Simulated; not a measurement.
# From formation energies to a reaction energy: KTe4F

Computed with an electronic-structure code, DFT PBE, scalar-relativistic, plane waves, PAW. All cells share a 420 eV cutoff and Γ-centred k meshes spaced at most about 0.3 Å⁻¹ (about 0.25 or finer for metals, 2π included). No spin polarisation.

The zero of energy is the elements' standard structures at the same level (F₂ as a molecule); no fitted shifts are applied.

All energies are static (0 K, no zero-point motion). These runs have no spin–orbit coupling, which can matter for Te. The reference form of Te is held partly by dispersion forces, which this level lacks.

A trial structure of KTe4F (reached from: HoCdCu4 type (F-43m) distorted into a subgroup; relaxed: space group R3m (No. 160), a = 6.219 Å, c = 17.038 Å) has a formation energy of -0.515 eV/atom. At its composition the lowest mixture among the elements and 12 reference phases computed alike (known compounds that weren't computed, and may change it: KF5) consists of these:

```csv
phase,source,ΔE_f (eV/atom)
Te (solid),element,0.000
KF (Fm-3m),COD,-2.713
```

Task: Write the balanced decomposition and find its energy per atom, per formula unit and per mole of formula units.

Result: Balancing K, Te and F gives KTe4F → 4 Te + KF. The left side holds 6 atoms, and the products take 4/6 (Te) and 2/6 (KF) of them. The mixture therefore lies at 4/6 × (0.000) + 2/6 × (-2.713) = -0.904 eV/atom. The reaction energy is -0.904 − (-0.515) = -0.389 eV/atom. Times 6 atoms that is -2.334 eV per KTe4F, and times 96.485 it is -225 kJ per mole of KTe4F. Decomposition is downhill, so the trial structure is unstable against this mixture.
